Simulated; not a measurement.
LaAlO₃:
Space group Pm-3m (No. 221); a = b = c = 3.7381 Å, α = β = γ = 90.00°

```
atom  site  symmetry       x       y       z
----  ----  --------  ------  ------  ------
La      1b      m-3m  0.5000  0.5000  0.5000
Al      1a      m-3m  0.0000  0.0000  0.0000
O       3d    4/mm.m  0.0000  0.0000  0.5000
```

Relaxed with LDA.

Problem. Give the optical modes at the zone centre with their infrared and Raman activity from DFPT, plane-wave PAW LDA.

Solution. Transverse frequencies, without the LO–TO term; a row sums one degenerate level.

```tsv
ω (cm⁻¹)	degeneracy	IR ((D/Å)²/amu)	Raman (Å⁴/amu)	activity	symmetry
165	3	42.81	0	IR	T1u
286	3	0.00	0	silent	T2u
427	3	51.16	0	IR	T1u
692	3	16.02	0	IR	T1u
```

Problem. How high does the top mode go among those that the LO–TO term moves?

Solution. 765 cm⁻¹ for q along x.

This is a known high-temperature phase of the composition, computed here at zero pressure and temperature. The LDA relaxation kept the symmetry of its start. At this level the phase is dynamically unstable (imaginary phonons). Spin–orbit coupling is left out wherever it is not named.

Potentials: the earlier of the program's two PAW sets. The files were generated under PBE; for other functionals the program regenerates the frozen cores, and for LDA and PBEsol the local potential too.
